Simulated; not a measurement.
## LiF in 14 trial structures

LiF was placed in 14 structures, taken from a database of computed structures, borrowed from other compounds or built from prototypes, and relaxed with PBEsol and then r2SCAN+rVV10 in a plane-wave code, symmetry kept. Energies are static, from a final single point; gaps are the least over its mesh and special points. Computed values for non-magnetic cells; some structures come from databases, others from prototypes and may be hypothetical.

```csv
start,ends in,volume (Å³/atom),"energy, r2SCAN+rVV10 (meV/atom)","gap, r2SCAN+rVV10 (eV)",shaken (PBEsol)
BP type (No. 216),F-43m,9.76,56,8.63,returns (16 atoms)
h-MgO type,P6_3/mmc,9.21,34,8.49,returns (8 atoms)
database cell Fm-3m (2 atoms),Fm-3m,7.84,0,10.38,returns (16 atoms)
NiAs type,P6_3/mmc,7.88,46,10.23,returns (8 atoms)
CsCl type,Pm-3m,7.87,310,8.95,falls 241 meV
zincblende,F-43m,9.76,56,8.63,returns (8 atoms)
database cell P6_3mc (4 atoms),P6_3mc,9.73,44,8.54,returns (16 atoms)
BN type (No. 160),F-43m,9.76,56,8.63,returns (16 atoms)
TlCl type (No. 63),Cmcm,8.84,92,8.66,falls 73 meV
CsCl type (No. 221),Pm-3m,7.87,310,8.95,falls 241 meV
4H polytype,P6_3mc,9.75,51,8.60,returns (8 atoms)
rocksalt,Fm-3m,7.84,0,10.38,returns (8 atoms)
GeS type (No. 62),Fm-3m,7.84,0,10.38,returns (16 atoms)
wurtzite,P6_3mc,9.73,44,8.54,returns (8 atoms)
```
Energies count from the lowest cell; the last column tells what a randomly displaced small cell does when relaxed without symmetry, which tests only the distortions that fit it.

Of the symmetric cells the lowest is the one started from database cell Fm-3m (2 atoms), which ends in Fm-3m (No. 225), 34 meV an atom below the next (h-MgO type). With PBEsol some shaken cells land within 15 meV an atom of the lowest symmetric one. Other structures, not tried here, could lie lower.

The start from rocksalt, GeS type (No. 62) relaxes into the same structure as database cell Fm-3m (2 atoms). The start from wurtzite relaxes into the same structure as database cell P6_3mc (4 atoms). The start from BP type (No. 216), BN type (No. 160) relaxes into the same structure as zincblende. The start from CsCl type (No. 221) relaxes into the same structure as CsCl type. The falls are PBEsol's, in meV an atom on the shaken cell's own mesh; a cell that falls isn't a minimum, and its place in the table may change once it distorts.

The cells in order of energy (the first three):
- database cell Fm-3m (2 atoms): Fm-3m, 7.84 Å³ an atom. Li has 6 F at 1.99 Å; F has 6 Li at 1.99 Å.
- h-MgO type: P6_3/mmc, 9.21 Å³ an atom. Around Li lie 5 F at 1.89–1.99 Å; around F lie 5 Li at 1.89–1.99 Å.
- database cell P6_3mc (4 atoms): P6_3mc, 9.73 Å³ an atom. Li is surrounded by 4 F at 1.85–1.86 Å; F is surrounded by 4 Li at 1.85–1.86 Å.

The lowest symmetric cell:
```
Li F
1.0
     0.00000    1.98676    1.98676
     1.98676    0.00000    1.98676
     1.98676    1.98676    0.00000
Li F
1 1
Direct
  0.00000 0.00000 0.00000
  0.50000 0.50000 0.50000
```

Wall-clock times: r2SCAN+rVV10 single point (14 runs, 2 to 8 atoms), 1.4 to 9.5 s each on 2 to 4 threads; r2SCAN+rVV10 relaxation (14 runs, 2 to 8 atoms), 3.5 to 28 s each on 2 to 4 threads; PBEsol relaxation (28 runs, 2 to 16 atoms), 1.3 s to 3 min each on 2 to 4 threads, plus one NVIDIA H100 GPU for 7 of the runs. They ran on 2 to 4 threads of various AMD EPYC, Arm Neoverse and Intel Xeon processors, plus one NVIDIA H100 GPU for 7 of the runs. This isn't a like-for-like benchmark. The hosts were shared, and the program was a development build.
